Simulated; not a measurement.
All numbers below come from DFT PBE, scalar-relativistic, plane waves, PAW. Settings: cutoff 420 eV, Γ-centred meshes spaced at most about 0.3 Å⁻¹, and about 0.25 Å⁻¹ or finer for metals (2π included), Gaussian smearing. Spin is collinear in cells that carry moments; the others ran without spin or lost their moments.

These are static total energies at zero pressure.

Two relaxed structures of CoGe2Ru:

A. (no moments)

```
Co Ge Ru
1.0
     5.71598   -1.86893    0.00000
     5.71598    1.86893    0.00000
    -1.52019    0.00000    5.42183
Co Ge Ru
2 4 2
Direct
  0.77352 0.77352 0.67832
  0.22648 0.22648 0.32168
  0.81442 0.81442 0.14652
  0.18558 0.18558 0.85347
  0.58814 0.58814 0.29786
  0.41186 0.41186 0.70214
  0.00000 0.00000 0.00000
  0.00000 0.00000 0.50000
```

B. (parallel moments up to 0.9 μB)

```
Ge Co Ru
1.0
     4.77228    0.00000    0.00000
     0.00000    4.79754    0.00000
    -0.03595    0.00000    4.80457
Ge Co Ru
4 2 2
Direct
  0.84296 0.65865 0.91352
  0.32778 0.83763 0.59153
  0.15704 0.15865 0.08648
  0.67222 0.33763 0.40847
  0.12938 0.37137 0.61806
  0.87062 0.87137 0.38194
  0.63858 0.13235 0.87486
  0.36142 0.63235 0.12514
```

Problem. Which form is favoured at zero pressure, and by what margin per atom?

Solution. B is lower, by 120 meV/atom. A has space group C2/m (No. 12), 14.5 Å³/atom and no gap on its mesh; B has space group P2_1 (No. 4), 13.8 Å³/atom and no gap. Counting Ge atoms around Co and Ru (those within 1.25 times the shortest such distance or 1.15 times the sum of covalent radii; a plus sign parts nearer from farther groups), A has Co 6, Ru 6 and B has Co 4+3, Ru 7. Their magnetic states differ too, which can make part of the margin. The denser one is the lower, and pressure would at first widen the difference. In A, Co has 6 Ge at 2.43–2.57 Å, 2 Co at 2.69 Å, 1 Ru at 2.73 Å, 1 Ru at 3.02 Å and 1 Ge at 3.15 Å; Ge on its first site is surrounded by 3 Co at 2.45–2.55 Å, 2 Ru at 2.48–2.49 Å, 2 Ge at 2.66 Å, 1 Ge at 2.93 Å and 1 Co at 3.15 Å; Ru on its first site is surrounded by 6 Ge at 2.48–2.53 Å, 2 Co at 2.73 Å and 2 Ru at 2.82 Å; 2 more sites not described. In B, Ge on its first site has 2 Co at 2.41–2.47 Å, 4 Ru at 2.48–2.71 Å, 1 Co at 2.75 Å and 6 Ge at 2.92–3.02 Å; Co has 4 Ge at 2.40–2.47 Å, 3 Ge at 2.73–2.79 Å, 4 Ru at 2.89–2.95 Å and 2 Co at 2.92 Å; Ru has 4 Ge at 2.45–2.52 Å, 3 Ge at 2.67–2.75 Å, 4 Co at 2.89–2.95 Å and 2 Ru at 3.00 Å; 1 more site not described. Both come from invented guesses. Shaken at random and relaxed again, B came back.

The magnetic state reached may not be the lowest. Cells without such a test can be saddle points. Some types were kept out of the candidates beforehand, so the set may lack a known form.
